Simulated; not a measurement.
The relaxed structure here is a generated cell of HfN: the first start was made by placing the elements on the sites of a structure type, and the end was not matched to a known phase here, so it may be hypothetical. Known forms of HfN include space group No. 225.

The end point of a relaxation of HfN. Space group Fd-3m (No. 227), AFLOW prototype AB_cF16_227_a_b (B32, as in NaTl). These are PBEsol (plane waves to 420 eV, PAW, scalar-relativistic) values and carry that method's errors.

```xyz
4
Lattice="0.0000 2.9225 2.9225 2.9225 0.0000 2.9225 2.9225 2.9225 0.0000" Properties=species:S:1:pos:R:3 pbc="T T T"
Hf     4.3837     4.3837     4.3837
Hf     2.9225     2.9225     2.9225
N      0.0000     0.0000     0.0000
N      1.4612     1.4612     1.4612
```

| Quantity | Result |
|---|---|
| Volume per atom | 12.48 Å³ |
| Band gap | no gap (metallic) |
| Density of states at the Fermi level | about 0.70 states/eV/atom (0.05 eV Fermi–Dirac broadening, 14×14×14 k-mesh) |
| Shortest distances | Hf–Hf 2.53 Å; Hf–N 2.53 Å; N–N 2.53 Å |
| k-mesh | 14×14×14 |

Band energies at high-symmetry points (eV from the Fermi level; labels of this space group; no spin-orbit coupling), from −5 eV up to 1.2 eV:

| point | energies |
|---|---|
| Γ | -4.51 -4.51 -4.51 -2.79 -2.79 -2.79 -2.06 -2.06 -0.02 |
| X | -4.72 -4.72 -3.77 -3.77 -0.76 -0.76 -0.56 -0.56 0.00 0.00 |
| U | -3.37 -2.64 -2.27 -1.36 -0.64 0.21 0.66 |
| K | -3.37 -2.64 -2.27 -1.36 -0.64 0.21 0.66 |
| L | -2.70 -2.70 -1.15 0.14 |
| W | -2.87 -2.87 -2.42 -2.42 0.02 0.02 |

No spin polarisation in the result.

The run could not lose the symmetry of its start: the end is stationary, and may be a saddle point rather than a minimum.

All atoms sit on sites fixed by symmetry, so only the cell could relax.
